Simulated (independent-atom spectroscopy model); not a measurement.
Simulated ion backscattering from a thin film (Rutherford cross sections with L'Ecuyer screening, mean atomic weights, no energy loss or resonances); ideal resolution, and atoms about as light as the ion give no peak. Conditions: 0.3 MeV ¹H ions, scattering angle 120°.

Question: Which composition gives this spectrum?

| energy (keV) | relative intensity |
| --- | --- |
| 290.0 | 38.3 |
| 292.2 | 100.0 |

In this model the signal per atom, relative to the largest, is 0.638 for the peak at 290.0, 1.00 for the peak at 292.2.

A. Y₂In
B. Y₃In₅
C. YIn₃
D. Y₃In

Answer: B. Assignments: 290.0 Y, 292.2 In. Intensity over signal per atom gives Y 38.3/0.638 ≈ 60, In 100.0/1.00 ≈ 100, in the ratio 3 : 5.
